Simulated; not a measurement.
# Screening candidate structures of Si5As3

The calculation used an electronic-structure code, DFT PBE, scalar-relativistic, plane waves, PAW. Each cell gets a short relaxation within its symmetry: 420 eV, a coarse mesh through Γ, smearing of 0.2 eV, at most 16 steps to 0.08 eV/Å and 0.8 GPa. No spin polarisation. Energies are free energies per atom, good to about 0.1 eV/atom between metallic cells, end volumes are rough, and groups of ends are read at 0.1 Å.

The candidates are structure types from databases with the species swapped, cells proposed by chemical analogy and random cells on Wyckoff sites, with guessed sizes.

| # | made from | sites | V start (Å³/atom) |
| --- | --- | --- | --- |
| 1 | random sites (Cmmm) | Si 4f, 4i, 2b; As 4k, 2a | 18.9 |
| 2 | random sites (Immm) | Si 8n, 2a; As 4g, 2d | 20.2 |
| 3 | proposed by analogy (I4/mcm) | Si 16k, 4b; As 4a, 8h | 17.6 |
| 4 | random sites (P4/mmm) | Si 2g, 1a, 2e; As 2f, 1d | 21.3 |
| 5 | random sites (P6/mmm) | Si 3f, 1b, 1a; As 3g | 19.3 |
| 6 | Mn3Pd5 cell (Cmmm) | Si 2b, 4e, 4h; As 2a, 4j | 19.6 |
| 7 | random sites (P6/mmm) | Si 3f, 2c; As 2e, 1b | 21.6 |
| 8 | proposed by analogy (P6_3/mcm) | Si 6g, 4d; As 6g | 17.6 |
| 9 | random sites (P6/mmm) | Si 4h, 1a; As 2d, 1b | 21.0 |
| 10 | random sites (F-43m) | Si 16e, 4c; As 4d, 4a, 4b | 18.4 |
| 11 | proposed by analogy (P-43m) | Si 1a, 4e; As 3c | 17.6 |
| 12 | proposed by analogy (P-3m1) | Si 2c, 2c, 2d, 2d, 2c; As 2d, 2d, 2d | 21.3 |
| 13 | proposed by analogy (P-31m) | Si 6k, 4h; As 6k | 20.8 |
| 14 | Yb3Si5 cell (P-62m) | Si 2d, 3g; As 3f | 22.1 |
| 15 | V3Rh5 cell (Amm2) | Si 2a, 4e, 4d; As 2a, 2b, 2b | 18.3 |
| 16 | Ti3Pd5 cell (P4/mmm) | Si 2g, 1a, 2h; As 2h, 1b | 19.2 |
| 17 | random sites (P6/mmm) | Si 3f, 2e; As 3g | 22.1 |
| 18 | random sites (Pm-3m) | Si 1b, 1a, 3d; As 3c | 21.0 |
| 19 | random sites (Pm-3m) | Si 3c, 1b, 1a; As 3d | 22.1 |
| 20 | random sites (Im-3m) | Si 8c, 2a; As 6b | 22.2 |
| 21 | random sites (C222) | Si 8l, 2c; As 4j, 2a | 21.7 |
| 22 | random sites (P6mm) | Si 3c, 2b; As 1a, 2b | 18.3 |
| 23 | random sites (P-43m) | Si 1a, 4e; As 3c | 18.3 |
| 24 | Zn5Pd3 cell (P4/mmm) | Si 2g, 2g, 1c; As 2h, 1d | 17.6 |
| 25 | proposed by analogy (I4/mcm) | Si 4c, 16l; As 8h, 4a | 17.6 |
| 26 | random sites (P4mm) | Si 4f, 1a; As 2c, 1b | 21.8 |
| 27 | Li3Mg5 cell (I4/mmm) | Si 8f, 2a; As 4c, 2b | 24.6 |

Q: Rank the ends, and say which starts fall together.

A: The lowest end has space group P-3m1 (No. 164) and 23.7 Å³/atom; only candidate 12 reaches it. The lowest start before relaxing, candidate 12, is that one. 1 other end lies within 0.1 eV/atom of it, so the top isn't resolved yet.

```tsv
#	E start (eV/atom)	E end (eV/atom)	end group	V end (Å³/atom)	finished	same end as
12	0.02	0.00	P-3m1	23.7	yes	-
13	0.13	0.01	P-31m	22.3	yes	-
11	0.52	0.24	P-43m	22.1	yes	-
18	0.40	0.27	Pm-3m	17.6	yes	-
19	0.48	0.27	Pm-3m	17.7	yes	18
5	2.75	0.37	P6/mmm	16.5	stopped early	-
3	0.64	0.38	P4/mmm	17.1	yes	-
15	0.66	0.42	Amm2	17.7	stopped early	-
14	0.76	0.43	P-62m	17.3	yes	-
25	0.74	0.46	I4/mcm	17.0	yes	-
6	0.71	0.52	Cmmm	17.1	yes	-
17	1.32	0.54	P6/mmm	17.0	yes	-
27	1.06	0.54	Im-3m	16.6	yes	-
24	0.59	0.55	P4/mmm	16.5	yes	-
16	0.65	0.56	P4/mmm	16.9	yes	-
9	1.08	0.57	P6/mmm	17.9	yes	-
22	1.32	0.57	P6mm	20.0	yes	-
26	2.91	0.58	P4mm	21.5	yes	-
8	0.69	0.59	P6_3/mcm	17.8	yes	-
20	0.92	0.63	Im-3m	16.6	yes	27
21	2.14	0.64	C222	20.0	yes	-
2	6.61	0.69	Immm	20.4	stopped early	-
4	0.78	0.70	P4/mmm	20.8	yes	-
1	3.48	0.73	Cmmm	22.4	yes	-
23	6.65	0.90	P-43m	27.8	yes	-
7	8.22	1.40	P6/mmm	45.8	yes	-
10	4.66	1.96	F-43m	35.4	yes	-
```

Energies count from the lowest end; groups are read at 0.1 Å. Cells stopped early, at the step cap or the time limit, are upper bounds. Ends are matched loosely, so a merged end can be a slightly distorted copy, and ends listed apart can be strained forms of one structure.

No dispersion correction is applied, so the spacing and binding between layers, chains or molecules are poorly described (P-3m1), and this can change margins and order among such cells. The runs shown took about 39 CPU minutes on Intel(R) Xeon(R) Platinum 8259CL CPU @ 2.50GHz (Skylake/Cascade Lake), a shared host. Some types were kept out of the candidates beforehand, so the set may lack a known form.
